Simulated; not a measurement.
## A decomposition energy, worked out: LaTe4

All numbers below come from DFT PBE, scalar-relativistic, plane waves, PAW. Settings: cutoff 420 eV, Γ-centred meshes spaced at most about 0.3 Å⁻¹, and about 0.25 Å⁻¹ or finer for metals (2π included), Gaussian smearing. No spin polarisation.

Energies over the elements count from the elements' standard structures at the same level, with no fitted energy shifts.

These are static total energies at zero pressure. No dispersion correction is applied, so the spacing and binding between layers, chains or molecules are poorly described (LaTe3 Cmcm). These runs have no spin–orbit coupling, which can matter for Te. In LaTe4 R3m an odd number of electrons in the primitive cell allows no gap without spin; a larger cell or a magnetic state could open one. The reference form of Te is held partly by dispersion forces, which this level lacks.

A trial structure of LaTe4 (reached from: random cell; relaxed: space group R3m (No. 160), a = 8.254 Å, c = 13.037 Å) has a formation energy of -0.549 eV/atom. It holds Te–Te units of three or more atoms (shortest 2.90 Å). At its composition the lowest mixture among the elements and 5 reference phases computed alike (others may be missing) consists of these:

```
       phase             source  ΔE_f (eV/atom)
  Te (solid)            element           0.000
LaTe3 (Cmcm)  Materials Project          -1.085
```

**Question.** Write the balanced decomposition and find its energy per atom, per formula unit and per mole of formula units.

**Answer.** Balancing La and Te gives LaTe4 → Te + LaTe3. The left side holds 5 atoms, and the products take 1/5 (Te) and 4/5 (LaTe3) of them. The mixture therefore lies at 1/5 × (0.000) + 4/5 × (-1.085) = -0.868 eV/atom. The reaction energy is -0.868 − (-0.549) = -0.319 eV/atom. Times 5 atoms that is -1.595 eV per LaTe4, and times 96.485 it is -154 kJ per mole of LaTe4. Decomposition is downhill, so the trial structure is unstable against this mixture.
